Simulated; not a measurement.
# Is this GaSb2 stable against decomposition?

Level of theory: DFT PBE, scalar-relativistic, plane waves, PAW. All cells share a 420 eV cutoff and Γ-centred k meshes spaced at most about 0.3 Å⁻¹ (about 0.25 or finer for metals, 2π included). No spin polarisation.

Energies over the elements count from the elements' standard structures at the same level, with no fitted energy shifts.

These are static total energies at zero pressure. Spin–orbit coupling, which can matter for Sb, is left out.

The competitors are the elements and 3 reference phases of this chemical system (from databases or known types: Ga3Sb, GaSb, GaSb3), relaxed at the same level; other known phases may be missing.

The candidate was reached from: PrSe2 type (P4/nmm).

```cif
data_structure
_symmetry_space_group_name_H-M 'P4/nmm:1'
_symmetry_Int_Tables_number 129
_cell_length_a 4.2261
_cell_length_b 4.2261
_cell_length_c 9.0059
_cell_angle_alpha 90.000
_cell_angle_beta 90.000
_cell_angle_gamma 90.000
_cell_volume 160.85
loop_
_atom_site_label
_atom_site_type_symbol
_atom_site_symmetry_multiplicity
_atom_site_Wyckoff_symbol
_atom_site_fract_x
_atom_site_fract_y
_atom_site_fract_z
_atom_site_occupancy
Ga1 Ga 2 c 0.50000 0.00000 0.37314 1
Sb1 Sb 2 a 0.00000 0.00000 0.00000 1
Sb2 Sb 2 c 0.50000 0.00000 0.69378 1
```

The lowest competing mixture at this composition:

```csv
phase,space group,source,share of atoms,ΔE_f (eV/atom)
Sb,-,element,0.3333,-0.0015
GaSb,F-43m (No. 216),COD,0.6667,-0.166
```

The lowest database cell of Sb (-0.0015) lies slightly below the reference, hence the non-zero entry.

Task: What are the hull's energy here, the candidate's formation energy and its margin?

Result: The hull lies at -0.111 eV/atom, the weighted sum of the last column. The candidate has 0.192 eV/atom, which is 0.30 eV/atom above it. The candidate matches no cell in the subsets of the Crystallography Open Database and the Materials Project at hand. The margin is far too high for a likely synthesis. It holds Sb–Sb nets (shortest 2.99 Å).
